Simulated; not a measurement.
Ge (P6_3/mmc) was relaxed and computed twice (plane waves, PAW), once with LDA and once with PBEsol.

|  | run 1 | run 2 |
|---|---|---|
| cell | a = b = 3.9587 Å, c = 6.5318 Å, α = β = 90.00°, γ = 120.00° | a = b = 3.998 Å, c = 6.594 Å, α = β = 90.00°, γ = 120.00° |
| B₀ by P(V) fit (GPa) | 72.1 | 67.6 |
| K_Hill (GPa) | 72.2 | 67.5 |
| G_Hill (GPa) | 49.5 | 46.9 |
| highest Γ mode, no LO–TO term (cm⁻¹) | 291 | 285 |
| Θ_D (K) | 354 | 346 |

Task: Which run used which functional?

Result: Run 1 is LDA, run 2 is PBEsol.

Not the usual ambient phase: Ge, P6_3/mmc (Ge on 4f). All cells were relaxed under the symmetry of their starts (and spin orders); stability against distortions was not tested throughout. Scalar-relativistic: spin–orbit coupling is off unless named, which matters more the heavier the elements.

Potentials: the earlier of the program's two PAW sets. The files were generated under PBE; for other functionals the program regenerates the frozen cores, and for LDA and PBEsol the local potential too.

The program is a plane-wave DFT code.
